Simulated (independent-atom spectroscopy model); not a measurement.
Calculated thin-foil intensities (RBEB ionisation, xraylib yields and rates) for an ideal detector. Only a fixed set of main lines is modelled (Kα, Kβ; from Sc Lℓ, Lη, Lα, Lβ1-4,6,15, Lγ1-3; from Gd Mα and Mβ, which are rough), and Siegbahn partners within 80 eV are merged at their weighted mean. Lines under 0.5 % are left out. Conditions: 100 keV beam, spectrum up to 20 keV.

Q: Every element of the compound shows at least one peak. Which elements are present, and in what ratio?

```tsv
energy (keV)	relative intensity
0.525	100.0
1.709	40.8
1.766	12.8
2.010	41.9
2.136	1.9
3.795	0.78
4.285	20.4
4.620	9.0
4.690	3.6
4.935	3.1
5.281	1.4
5.549	0.80
7.173	0.91
8.140	19.7
9.213	1.5
9.343	8.1
9.488	1.9
9.651	3.4
10.895	1.5
11.251	0.87
```

In this model the signal per atom, relative to the largest, is 0.306 for the peak at 0.525, 1.00 for the peak at 1.709, 0.513 for the peak at 2.010, 0.499 for the peak at 4.285.

A: CsTaP₂O₈. Assignments: 0.525 O Kα1,2, 1.709 Ta Mα1,2, 1.766 Ta Mβ, 2.010 P Kα1,2, 2.136 P Kβ1,3, 3.795 Cs Lℓ, 4.285 Cs Lα1,2, 4.620 Cs Lβ1, 4.690 Cs Lβ3,4, 4.935 Cs Lβ2,15, 5.281 Cs Lγ1, 5.549 Cs Lγ2,3, 7.173 Ta Lℓ, 8.140 Ta Lα1,2, 9.213 Ta Lβ4, 9.343 Ta Lβ1, 9.488 Ta Lβ3, 9.651 Ta Lβ2,15, 10.895 Ta Lγ1, 11.251 Ta Lγ2,3. Intensity over signal per atom gives O 100.0/0.306 ≈ 330, Ta 40.8/1.00 ≈ 41, P 41.9/0.513 ≈ 82, Cs 20.4/0.499 ≈ 41, in the ratio 8 : 1 : 2 : 1.
